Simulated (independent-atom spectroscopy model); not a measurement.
## Ion backscattering of TbBi₃

Material: TbBi₃, density 10.775 g/cm³ (from a DFT-relaxed cell). Simulated ion backscattering from a thin film (Rutherford cross sections with L'Ecuyer screening, mean atomic weights, no energy loss or resonances); ideal resolution, and atoms about as light as the ion give no peak.

Input settings:

```yaml
task: "rbs"
elements: ["Tb", "Bi"]
counts: [1, 3]
density: 10.775   # g/cm^3
ion: "He"
ion_energy: 1.5   # MeV
scattering_angle: 160   # deg
```

Conditions: 1.5 MeV ⁴He ions, scattering angle 160°.

| energy (keV) | assignment | relative intensity | kinematic factor | cross section (b/sr) |
| --- | --- | --- | --- | --- |
| 1360 | Tb | 20.6 | 0.9069 | 10.2 |
| 1393 | Bi | 100.0 | 0.9284 | 16.5 |

Question: How do the shares of the listed intensity compare with the atomic fractions?

Answer: Bi: 82.9 % of the intensity, 75.0 % of the atoms; Tb: 17.1 % of the intensity, 25.0 % of the atoms. The Rutherford cross section grows roughly as Z².
